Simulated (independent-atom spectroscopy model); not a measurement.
X-ray reflectivity of HfN / SiO₂

Model calculation of the specular X-ray reflectivity by Parratt recursion with Névot-Croce roughness and Henke factors; no beam divergence or background; θ is the grazing angle of incidence, not 2θ. Photon energy 17479.3 eV; layers from the top.

```tsv
layer	density (g/cm³)	thickness (nm)	roughness of its top (nm)
HfN	13.29	36	0.9
SiO₂	2.2	substrate	0.68
```

(θ (°), log₁₀ R): (0.060, -0.02), (0.070, -0.03), (0.080, -0.03), (0.090, -0.03), (0.100, -0.04), (0.110, -0.04), (0.120, -0.05), (0.130, -0.06), (0.140, -0.06), (0.150, -0.07), (0.160, -0.08), (0.170, -0.09), (0.180, -0.11), (0.190, -0.13), (0.200, -0.16), (0.210, -0.22), (0.220, -0.37), (0.230, -0.60), (0.240, -0.82), (0.250, -1.08), (0.260, -1.01), (0.270, -1.30), (0.280, -1.64), (0.290, -1.38), (0.300, -1.45), (0.310, -1.93), (0.320, -2.08), (0.330, -1.73), (0.340, -1.76), (0.350, -2.21), (0.360, -2.69), (0.370, -2.17), (0.380, -2.03), (0.390, -2.26), (0.400, -2.98), (0.410, -2.89), (0.420, -2.41), (0.430, -2.37), (0.440, -2.70), (0.450, -3.64), (0.460, -3.16), (0.470, -2.71), (0.480, -2.70), (0.490, -3.05), (0.500, -4.15), (0.510, -3.54), (0.520, -3.04), (0.530, -3.01), (0.540, -3.31), (0.550, -4.35)

The reflectivity stays below one half from 0.22° on. Away from its ends the grid shows 7 minima deeper than 0.02 in log₁₀ R, and log₁₀ R is -4.4 at 0.55°.
